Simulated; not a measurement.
## Calculated with an electronic-structure code: ZnSiPt₂Se₄, settings compared

Input:

```yaml
crystal:
  lattice:
    - [0.0, 5.641947, 0.0]
    - [5.641947, 0.0, 0.0]
    - [2.820974, 2.820974, -5.553865]
  atoms:
    - { symbol: Pt, position: [0.25, 0.75, 0.5] }
    - { symbol: Pt, position: [0.75, 0.25, 0.5] }
    - { symbol: Si, position: [0.5, 0.5, 0.0] }
    - { symbol: Zn, position: [0.0, 0.0, 0.0] }
    - { symbol: Se, position: [0.3794, 0.3794, 0.7526] }
    - { symbol: Se, position: [0.6206, 0.132, 0.2474] }
    - { symbol: Se, position: [0.868, 0.868, 0.7526] }
    - { symbol: Se, position: [0.132, 0.6206, 0.2474] }
  symmetry: { tolerance: 0.0003 }
kpoints:
  mp_grid: { grid: [4, 4, 4], shift: [0, 0, 0] }
magnetization:
  spin_polarized: false
scf:
  occupations: { method: fermi_dirac }
hamiltonian:
  pseudopotentials: { kind: paw }
  xc: pbe
basis:
  ecutwfc: 420
output:
  forces: true
  stress: true
  eigenvalues: true
relax:
  max_steps: 40
  cell: {}
```

Launch command:

```bash
dft run input.yaml --threads 1 --pin off --max-ram 2560MiB --backend cpu --events-out ev --progress --plain --runs-dir out
```

Origin of the cell: a known structure type with other elements, at an estimated volume, so it need not be a known compound.

The smearing width isn't typed, so it takes its default of 0.1 eV.

Output of this run (shortened):

```
Pseudopotentials: kind: paw
Pseudopotential: Pt, paw, valence charge 18, recommended cutoff 420 eV (normal), Pt.paw
Pseudopotential: Si, paw, valence charge 4, recommended cutoff 420 eV (normal), Si.paw
Pseudopotential: Zn, paw, valence charge 12, recommended cutoff 420 eV (normal), Zn.paw
Pseudopotential: Se, paw, valence charge 16, recommended cutoff 420 eV (normal), Se.paw
Functional definition: PBE
  exchange = pbe_x(kappa = kappa, mu = beta*pi^2/3)
  correlation = pbe_c(beta = beta)
Crystal: 8 atoms, lattice volume = 176.788 Å³
Basis set: ecut = 420 eV, 3475 PW (Γ), exchange–correlation on 80×80×96 points (8 copies of the dense FFT grid, shifted against one another)
Bands: 70, of which v1, the nominal top of the filled ones, is band 58 counted from 1 (57 counted from 0)
Symmetry: 8 space group operations
[… 10 lines left out …]
Initial density: superposition of atomic densities (neutral atoms: chi_scale 0, normalization atom), corrected by the library's trained network
Functional: x = pbe(κ = 0.804, μ = 0.219515), c = pbe(β = 0.066725)
SCF iter   1: F=—  HF=-50878.234223 eV  Δρ=4.75e-3  dr2=2.87e-2  defer=16
SCF iter   2: F=—  HF=-50878.232699 eV  Δρ=1.28e-3  dr2=2.38e-3  defer=21
SCF iter   3: F=—  HF=-50878.232274 eV  Δρ=5.74e-4  dr2=7.99e-4  defer=21
SCF iter   4: F=—  HF=-50878.232118 eV  Δρ=3.58e-4  dr2=2.06e-4  defer=21
SCF iter   5: F=—  HF=-50878.232054 eV  Δρ=1.12e-4  dr2=3.24e-5  defer=21
SCF iter   6: F=—  HF=-50878.232065 eV  Δρ=3.12e-5  dr2=3.16e-6  defer=21
SCF iter   7: F=—  HF=-50878.232065 eV  Δρ=7.25e-6  dr2=1.29e-7  defer=21
SCF iter   8: F=-50878.232065 eV  HF=-50878.232065 eV  Δρ=1.20e-6  dr2=2.80e-9
relax step   1: F+E_penalty+E_count = -50878.232065 eV  Δ(F+E_penalty+E_count) = +0.000e0 eV  max|allowed force component| = 2.142e-1 eV/Å  Δτ_max = 0.0000 Å  P = +4.013 GPa  Ω = 176.788 Å³ […]
relax step   2: F+E_penalty+E_count = -50878.400316 eV  Δ(F+E_penalty+E_count) = -1.683e-1 eV  max|allowed force component| = 1.113e-1 eV/Å  Δτ_max = 0.0285 Å  P = -0.064 GPa  Ω = 185.490 Å³ […]
relax step   3: F+E_penalty+E_count = -50878.416818 eV  Δ(F+E_penalty+E_count) = -1.650e-2 eV  max|allowed force component| = 2.912e-2 eV/Å  Δτ_max = 0.0144 Å  P = -0.095 GPa  Ω = 185.712 Å³ […]
relax step   4: F+E_penalty+E_count = -50878.418217 eV  Δ(F+E_penalty+E_count) = -1.399e-3 eV  max|allowed force component| = 1.242e-2 eV/Å  Δτ_max = 0.0043 Å  P = -0.061 GPa  Ω = 185.459 Å³ […]
relax step   5: F+E_penalty+E_count = -50878.418447 eV  Δ(F+E_penalty+E_count) = -2.299e-4 eV  max|allowed force component| = 8.703e-4 eV/Å  Δτ_max = 0.0031 Å  P = +0.002 GPa  Ω = 185.209 Å³ […]
relax step   6: F+E_penalty+E_count = -50878.420442 eV  Δ(F+E_penalty+E_count) = -1.995e-3 eV  max|allowed force component| = 7.457e-4 eV/Å  Δτ_max = 0.0000 Å  P = +0.005 GPa  Ω = 185.209 Å³  stress off target by 1.51e-2 GPa […]
SCF 6 converged in 8 iterations: F = -50878.420442 eV  dr2 = 5.83e-11
basis re-selected at this cell: Δ(F+E_penalty+E_count) = -1.995e-3 eV, ΔP = +0.003 GPa vs the last step (what re-selecting the basis moved, of the pressure what is left beyond the Pulay corre […]
SCF converged after 8 iterations
Free energy (F): -50878.420442 eV
Harris-Foulkes:  -50878.420442 eV  (|F-HF|=2.18e-11)
Internal energy: -50878.270675 eV  (E = F + TS)
E sigma→0 (E₀):  -50878.345559 eV
Entropy (-TS):   -0.149767 eV (-18.721 meV/atom)
Fermi energy:    9.655431 eV
--- Per-component energies (eV) ---
  E_band       = -2189.211623
  E_kinetic    = 1919.365849
  E_local      = -17351.364558  (includes V_loc(G=0)·N_el)
  E_nonlocal   = -1334.536126
  E_hartree    = 7890.472057
  E_xc         = -1129.089711
  E_vxc        = -1092.220220  (∫ρ·V_xc dr)
  E_paw        = -28900.151352  (= ΣΔE_a)
  E_vpaw       = -111.398872  (= ΣTr[D̂ρ^β])
  E_aug_tail   = -0.002343  (compensation charges beyond the density's cutoff)
  E_ewald      = -11972.964492
  E_smearing   = -0.149767  (= −TS)
  Σ components = -50878.420442   (vs F -50878.420442, Δ=0.00e0)
--- Forces (eV/Å), atoms counted from 1 ---
  atom   1  Pt    -0.000000    -0.000000     0.000000
  atom   2  Pt     0.000000    -0.000000     0.000000
  atom   3  Si    -0.000000    -0.000000     0.000000
  atom   4  Zn    -0.000000    -0.000000    -0.000000
  atom   5  Se     0.000746     0.000746     0.000556
  atom   6  Se     0.000746    -0.000746    -0.000556
  atom   7  Se    -0.000746    -0.000746     0.000556
  atom   8  Se    -0.000746     0.000746    -0.000556
  max |Σ_I F_I| component: 1.24e-16 eV/Å
--- Stress (GPa, compression-positive) ---
       -0.000278       0.000000      -0.000000
        0.000000      -0.000278      -0.000000
       -0.000000      -0.000000       0.015070
  P = ⅓ Tr σ = 0.0048 GPa (0.048 kbar)
--- Relaxed structure (5 steps of the walk, 5 accepted, 1 SCFs on fresh bases) ---
  F+E_penalty+E_count = -50878.420442 eV   max|allowed force component| = 7.457e-4 eV/Å   (the final SCF, on the basis selected at the relaxed cell)
  cell:  # Å, volume = 185.2085 Å³
    - [-5.653e-15, 5.579409, 2.511e-7]
    - [5.579409, -5.653e-15, 2.511e-7]
    - [2.789705, 2.789705, -5.949557]
  atoms:
    - { symbol: Pt, position: [0.250000, 0.750000, 0.500000] }
    - { symbol: Pt, position: [0.750000, 0.250000, 0.500000] }
    - { symbol: Si, position: [0.5, 0.5, 0.0] }
    - { symbol: Zn, position: [0.0, -1.204e-19, 0.0] }
    - { symbol: Se, position: [0.382901, 0.382901, 0.753156] }
    - { symbol: Se, position: [0.617099, 0.136057, 0.246844] }
    - { symbol: Se, position: [0.863943, 0.863943, 0.753156] }
    - { symbol: Se, position: [0.136057, 0.617099, 0.246844] }
```

The same input was run again with these changes:

1. `scf.occupations.method` fermi_dirac → tetrahedron_uncorrected; `hamiltonian.hubbard` default → { sites: [{ species: Pt, l: d, u_eff: 3.0 }], double_counting: fll }; `basis.ecutwfc` 420 → "40.4 Ry"
2. `scf.algorithm` default → density_mixing; `scf.convergence.dr2_threshold` default → 1.0e-08; `relax.f_tol` default → 0.1; `relax.max_displacement` default → 0.1
3. `hamiltonian.hubbard` default → { sites: [{ species: Pt, l: d, u_eff: 5.0 }], double_counting: fll }; `scf.occupations.method` fermi_dirac → gaussian; `scf.occupations.width` default → 0.01
4. `magnetization` { spin_polarized: false } → default; `crystal.atoms[0].spin` default → 2.0; `scf.max_iter` default → 75; typed moments: Pt1 2

```
 run            end  SCF iterations  volume (Å³/atom)  max force component (eV/Å)  gap on mesh (eV)  moment (μB)  ΔE(σ→0) (meV/atom)
base      converged              42             23.15                       0.001              none            –                   0
   1      converged              50             23.00                       0.001              none            –                   –
   2      converged              43             23.15                       0.001              none            –                0.00
   3      converged              52             23.01                       0.001              none            –                   –
   4  input refused               0                 –                           –                 –            –                   –
```

Energies are compared only where functional, datasets, charge and starting cell are the same.

Caveats of the base run: no moments, though an odd count or open d shells may carry them; no spin-orbit coupling, though heavy elements are present; the k mesh is coarse if the cell is a metal; the relaxation held the start's symmetry, so the end may be a saddle point.

Run 1: forces and stress under tetrahedra may miss the slope of the energy.

The base run ran for 78 s on 1 thread of Intel(R) Xeon(R) Platinum 8488C (Sapphire Rapids) (shared host), peak memory 0.55 GiB, from the program's own first density.
